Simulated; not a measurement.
Consider the following.

In3Ru:
Space group P4₂/mnm (No. 136); a = 7.022 Å, b = 7.022 Å, c = 7.298 Å, α = 90.00°, β = 90.00°, γ = 90.00°

| atom | site | symmetry | x | y | z |
|---|---|---|---|---|---|
| In | 8j | ..m | 0.1552 | 0.1552 | 0.2636 |
| In | 4c | 2/m.. | 0.0000 | 0.5000 | 0.0000 |
| Ru | 4f | m.2m | 0.3440 | 0.3440 | 0.0000 |

This is the r²SCAN-relaxed structure.

Q: All from r²SCAN (plane waves, PAW), unless another level is named. Predict the smallest direct gap on the standard path.

A: 0.77 eV.

Q: And the formation energy from the elements (no fitted shifts)?

A: -0.24 eV/atom.

Q: And the band gap?

A: 0.38 eV (indirect).

Q: Predict the valence-band maximum.

A: on the A–Z line, 12 % of the way from A.

Space group P4_2/mnm. The workflow started from a Materials Project entry (that database holds measured and hypothetical structures alike); the Crystallography Open Database copy checked does not list it. Its standing as an ambient phase is unchecked. Symmetry was held in the r²SCAN relaxation; its stability against distortions is not shown here. No spin polarisation was allowed. The references are the lowest solids computed at this level, not always the standard phases. Scalar-relativistic: spin–orbit coupling is off unless named, which matters more the heavier the elements.

Potentials: the later of the program's two PAW sets.
